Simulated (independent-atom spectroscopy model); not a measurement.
Calculated: specular X-ray reflectivity by Parratt recursion with Névot-Croce roughness and Henke factors; no beam divergence or background; θ is the grazing angle of incidence, not 2θ. Photon energy 8047.8 eV (λ = 1.5406 Å).

Question: A film of BaTiO₃ lies on SiC (density 3.21 g/cm³, roughness 0.55 nm). What thickness, density and surface roughness give this curve?

```csv
θ (°),log₁₀ R
0.1,-0.03
0.15,-0.05
0.2,-0.07
0.25,-0.11
0.3,-0.24
0.35,-0.52
0.4,-1.14
0.45,-1.77
0.5,-1.65
0.55,-1.72
0.6,-2.04
0.65,-2.56
0.7,-2.69
0.75,-2.51
0.8,-2.52
0.85,-2.75
0.9,-3.16
0.95,-3.40
1,-3.22
1.05,-3.13
1.1,-3.23
1.15,-3.52
1.2,-3.88
1.25,-3.87
1.3,-3.69
1.35,-3.67
1.4,-3.84
1.45,-4.15
1.5,-4.39
1.55,-4.26
1.6,-4.14
1.65,-4.18
1.7,-4.38
1.75,-4.68
1.8,-4.78
1.85,-4.65
1.9,-4.59
1.95,-4.67
2,-4.89
2.05,-5.13
```

Answer: The curve was made with thickness 15.2 nm, density 5.86 g/cm³ and roughness 0.4 nm. In a fit the fringe spacing fixes the thickness, the fringe contrast, and the critical angle where the film's is the higher one, the density, and the decay at high angle the roughness. Three successive clear minima on this grid, from 1.2° to 1.8°, give λ/(2Δsin θ) ≈ 15 nm without a refraction correction.
